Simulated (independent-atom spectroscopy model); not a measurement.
**Microprobe k-ratios of TbFe₂Si₂**

Material: TbFe₂Si₂, density 7.357 g/cm³ (from a DFT-relaxed cell). k-ratios are calculated against notional pure-element standards by Monte Carlo with 8000 tracks; absorption is included, secondary fluorescence is not, and H to Be give no line.

Input settings:

```yaml
task: "epma"
elements: ["Tb", "Fe", "Si"]
counts: [1, 2, 2]
density: 7.357   # g/cm^3
beam_energy: 20.0   # keV
take_off_angle: 40   # deg
```

Beam 20 keV at normal incidence, take-off angle 40°.

```tsv
line	mass share (%)	k-ratio	k / mass fraction	escaping fraction	mean depth (nm)
Tb Lα	48.6	0.433	0.89	0.95	310
Fe Kα	34.2	0.352	1.03	0.95	310
Si Kα	17.2	0.0861	0.50	0.37	380
```

Run: 0.90 s of CPU time on 1 thread of Intel(R) Xeon(R) Processor @ 2.60GHz (shared host), peak memory 0.87 GiB. The time includes the standards where they had not yet been cached.
